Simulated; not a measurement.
Clean, relaxed (001) surface of LiPt, space group P-6m2 (No. 187) (top face towards +c; atoms held fixed, by place in the list: 1, 2):

```yaml
crystal:
  lattice:
    - [2.71960, 0.00000, 0.00000]
    - [-1.35980, 2.35524, 0.00000]
    - [0.00000, 0.00000, 23.30953]
  atoms:
    - { symbol: Li, position: [0.00000, 0.00000, 0.36466] }
    - { symbol: Pt, position: [0.66667, 0.33333, 0.45489] }
    - { symbol: Li, position: [0.00000, 0.00000, 0.55006] }
    - { symbol: Pt, position: [0.66667, 0.33333, 0.63544] }
```

Computed with an electronic-structure code, DFT PBEsol, scalar-relativistic, plane waves, PAW. Plane waves to 420 eV, a k mesh through Γ of 12×12×1 on the computed 4-atom cell and Gaussian smearing (0.10 eV); no spin polarisation. A dipole correction removes the field between periodic images along c.

H (atom) is put at the hollow (Pt-Pt-Pt) at (0.33, 0.67) site, one adsorbate per 6.4 Å², and relaxed. The adsorption energy is E(slab + adsorbate) − E(slab) − E(free adsorbate, spin-polarised where open-shell). Heights count from the highest slab atom after relaxation. Bonded neighbours lie within 1.25 times the sum of covalent radii (1.35 for H) and, on that scale, within 12 % of the closest. With the adsorbate the cell is lengthened along c to keep the vacuum.

Question: How strongly does it bind, and where does its anchoring atom end?

Answer: -2.51 eV; at (0.33, 0.67), 3 bonded neighbours (Pt).

Question: How high does its anchoring atom sit over the highest slab atom, and what is the shortest contact with the surface?

Answer: 0.90 Å; H–Pt 1.81 Å.

Question: The clean face has a work function of 5.74 eV. How does the adsorbate change it?

Answer: By -1.28 eV.

Each end is the local minimum or symmetric point that its start leads to. The slab is only 6.3 Å thick, so the energies aren't converged with thickness.

The adsorbed runs have no spin polarisation, so weakly bound open-shell ends lie too high.

Cost: 4 runs of about 4.2 core-minutes in all, on Intel Xeon Platinum 8375C (Ice Lake) (shared hosts).